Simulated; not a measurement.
WSe2, a film of four layers with vacuum between its periodic images (space group P-3m1)

```
WSe2
1.0
    3.24924     0.00000     0.00000
   -1.62462     2.81392     0.00000
    0.00000     0.00000    34.56407
W Se
4 8
Direct
  0.66667   0.33333   0.90725
  0.33333   0.66667   0.09275
  0.66667   0.33333   0.27808
  0.33333   0.66667   0.72192
  0.33333   0.66667   0.95548
  0.66667   0.33333   0.04452
  0.33333   0.66667   0.32622
  0.66667   0.33333   0.67378
  0.66667   0.33333   0.77016
  0.33333   0.66667   0.22984
  0.66667   0.33333   0.14098
  0.33333   0.66667   0.85902
```

All values below come from LDA (plane waves to 420 eV, PAW, scalar-relativistic). DFPT wavenumbers on a 10×10×2 k mesh, in cm⁻¹; i marks imaginary ones, q is in fractions of the reciprocal vectors of the cell shown, and the three acoustic modes at Γ are left out. The non-analytic (LO-TO) term is not included, so polar modes at Γ have their transverse values. Spin-orbit coupling is left out, though W is heavy. This structure of WSe2 comes from the Materials Project and wasn't matched to a measured cell, so whether it has been observed is unchecked; the measured ambient cells at hand are of the bulk crystal, with space group No. 194. WSe2 is run without spin polarisation. WSe2 was relaxed with its symmetry unable to fall.

Problem. Predict the phonon wavenumbers at Γ.

Solution. 
```
q                                                                                                                                  wavenumbers (cm⁻¹)
-  --------------------------------------------------------------------------------------------------------------------------------------------------
Γ  9 (×2), 15, 17 (×2), 23 (×2), 27, 35, 175 (×2), 176 (×2), 176 (×2), 176 (×2), 248 (×2), 249 (×2), 250 (×4), 250, 251, 252, 252, 309, 310, 311, 311
```
